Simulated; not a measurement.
A run. Input:

Input:
```yaml
crystal:
  lattice:
    - [2.7804185435, 0.0, 0.0]
    - [-1.3902092718, 2.4079130918, 0.0]
    - [0.0, 0.0, 2.704803601]
  atoms:
    - { symbol: Ag, position: [0.0, 0.0, 0.0] }
kpoints:
  mp_grid: { grid: [17, 17, 15] }
  band_path:
    path:
      - [[0.0, 0.0, 0.0], [0.5, 0.0, 0.0], [0.3333333333, 0.3333333333, 0.0], [0.0, 0.0, 0.0], [0.0, 0.0, 0.5], [0.5, 0.0, 0.5], [0.3333333333, 0.3333333333, 0.5], [0.0, 0.0, 0.5]]  # Γ-M-K-Γ-A-L-H-A
      - [[0.5, 0.0, 0.5], [0.5, 0.0, 0.0]]  # L-M
      - [[0.3333333333, 0.3333333333, 0.5], [0.3333333333, 0.3333333333, 0.0]]  # H-K
    npoints: 12
basis: { xc_grid: 2 }
hamiltonian:
  xc: pbesol
  pseudopotentials: { paw: { folder: ./paw }, kind: paw }
scf:
  n_extra_bands: 8
  convergence: { dr2_threshold: 0.0000000001 }
  occupations: { method: gaussian, width: 0.1 }
checkpoint: { write: metal.run }
output:
  forces: true
  stress: true
  eigenvalues: true
  cutoff_correction: 700 eV
  dos:
    e_range: [-15.0, 12.0]
    de: 0.05
    nscf_kmesh: { grid: [26, 26, 23] }
    projected: { site_lists: { cell: [Ag] } }
```

Output (shortened):

```
Pseudopotential: Ag, paw, valence charge 19
Functional definition: PBEsol
Crystal: 1 atoms, lattice volume = 18.109 Å³
Basis set: ecut = 420 eV, 381 PW (Γ), exchange–correlation on 40×40×40 points (8 copies of the dense FFT grid, shifted against one another)
Bands: 18, of which v1, the nominal top of the filled ones, is band 10 counted from 1 (9 counted from 0)
Symmetry: 24 space group operations
Space group: P6/mmm (ITA 191), of the structure as read, at distance tolerance 2.6e-5 Å
k-points: 264 of 4335
SCF iter   1: F=—  HF=-7522.395593 eV  |F-HF|=—  |Δ(HF+E_count)|=         —  Δρ=7.57e-2  dr2=1.11e0  ethr=3.10e-3  ⟨swp⟩=5.0  Hψ=22361  notcnv=0  defer=151
preconditioner: auto → none
SCF iter   2: F=—  HF=-7522.120461 eV  |F-HF|=—  |Δ(HF+E_count)|=   2.75e-1  Δρ=2.49e-2  dr2=1.26e-1  ethr=3.10e-3  ⟨swp⟩=2.4  Hψ=8919  notcnv=0  defer=655
SCF iter   3: F=—  HF=-7522.082137 eV  |F-HF|=—  |Δ(HF+E_count)|=   3.83e-2  Δρ=6.24e-3  dr2=4.07e-3  ethr=6.62e-4  ⟨swp⟩=2.3  Hψ=6257  notcnv=0  defer=656
SCF iter   4: F=—  HF=-7522.082636 eV  |F-HF|=—  |Δ(HF+E_count)|=   4.99e-4  Δρ=1.39e-3  dr2=2.89e-4  ethr=2.14e-5  ⟨swp⟩=2.4  Hψ=7395  notcnv=0  defer=656
SCF iter   5: F=—  HF=-7522.082629 eV  |F-HF|=—  |Δ(HF+E_count)|=   7.04e-6  Δρ=5.52e-5  dr2=4.15e-7  ethr=1.52e-6  ⟨swp⟩=2.8  Hψ=6771  notcnv=0  defer=656
SCF iter   6: F=—  HF=-7522.082629 eV  |F-HF|=—  |Δ(HF+E_count)|=   4.82e-7  Δρ=7.40e-6  dr2=9.58e-9  ethr=2.19e-9  ⟨swp⟩=2.6  Hψ=6243  notcnv=0  defer=656
SCF iter   7: F=-7522.082629 eV  HF=-7522.082629 eV  |F-HF|=2.18e-11  |Δ(HF+E_count)|=   1.67e-9  Δρ=5.26e-7  dr2=3.88e-11  ethr=1.00e-12  ⟨swp⟩=8.7  Hψ=23069  notcnv=0
SCF 1 converged in 7 iterations: F = -7522.082629 eV  dr2 = 3.88e-11
NSCF: frozen V_eff on 111 k-points
NSCF: frozen V_eff on 840 k-points
SCF converged after 7 iterations
Free energy (F): -7522.082629 eV
Harris-Foulkes:  -7522.082629 eV  (|F-HF|=2.18e-11)
Internal energy: -7522.080953 eV  (E = F + TS)
E sigma→0 (E₀):  -7522.081791 eV
Entropy (-TS):   -0.001676 eV (-1.676 meV/atom)
Estimated correction to a cutoff of 700 eV: -0.002108 eV
Fermi energy:    15.621063 eV
--- Per-component energies (eV) ---
  E_band       = -262.952063
  E_kinetic    = 467.807595
  E_local      = -2234.677989  (includes V_loc(G=0)·N_el)
  E_nonlocal   = 34.689302
  E_hartree    = 1085.100976
  E_xc         = -157.866746
  E_vxc        = -200.632265  (∫ρ·V_xc dr)
  E_paw        = -3888.066040  (= ΣΔE_a)
  E_vpaw       = -500.341284  (= ΣTr[D̂ρ^β])
  E_aug_tail   = 0.000359  (compensation charges beyond the density's cutoff)
  E_ewald      = -2829.391149
  E_core_change = 0.322740  (= ΣΔE_core)
  E_smearing   = -0.001676  (= −TS)
  E_closure    =  0.000000  (closes the sum)
  Σ components = -7522.082629   (vs F -7522.082629, Δ=0.00e0)
  [band-id]    e_kinetic+e_local+e_nonlocal+2·e_hartree+e_vxc+e_vpaw+e_augmentation_tail = -262.952331   (vs E_band -262.952063, Δ=-2.68e-4)
--- Forces (eV/Å), atoms counted from 1 ---
  atom   1  Ag     0.00000000     0.00000000     0.00000000
  max |Σ_I F_I| component: 0.0 eV/Å
--- Stress (GPa, compression-positive) ---
       -0.006014       0.000000       0.000000
        0.000000      -0.006014       0.000000
        0.000000       0.000000       0.002953
  P = ⅓ Tr σ = -0.0030 GPa (-0.030 kbar)
--- Band table (eV; the first three rows and the last of 264) ---
  k-point 0: bands = ["-76.0850", "-39.4797", "-39.4797", "-39.4747", "8.3230", "9.5303", "11.0719", "11.0719", "12.9197", "12.9197", "29.2467", "31.9294", "35.2273", "35.2273", "35.2349", "39.3328", "39.3328", "43.3320"]
  k-point 1: bands = ["-76.0844", "-39.4828", "-39.4791", "-39.4791", "8.4132", "9.6091", "11.0810", "11.0810", "12.8752", "12.8752", "28.3342", "32.0066", "35.4325", "35.4325", "36.2462", "39.2512", "39.2512", "43.0941"]
  k-point 2: bands = ["-76.0826", "-39.5056", "-39.4773", "-39.4773", "8.6531", "9.8671", "11.1068", "11.1068", "12.7513", "12.7513", "26.4858", "32.2355", "36.0359", "36.0359", "38.2903", "39.0182", "39.0182", "42.5413"]
  k-point 263: bands = ["-76.0478", "-39.6279", "-39.6123", "-39.5887", "10.1799", "10.4894", "11.2548", "11.7172", "13.3801", "22.4696", "23.4899", "25.0272", "27.2013", "27.2026", "27.8798", "44.5107", "47.1701", "47.5443"]
```

Cost: around 18 core-seconds (rough) on shared cores.

The start of the workflow was typed in or built on a structure type; neither database checked (COD, Materials Project) lists it. It is not the phase usual at ambient conditions (space group No. 225). The PBEsol relaxation kept the symmetry of its start. At this level the phase is mechanically unstable. No spin polarisation was allowed. Spin–orbit coupling is left out wherever it is not named.

Potentials: the earlier of the program's two PAW sets. The files were generated under PBE; for other functionals the program regenerates the frozen cores, and for LDA and PBEsol the local potential too.

The program is a plane-wave DFT code.
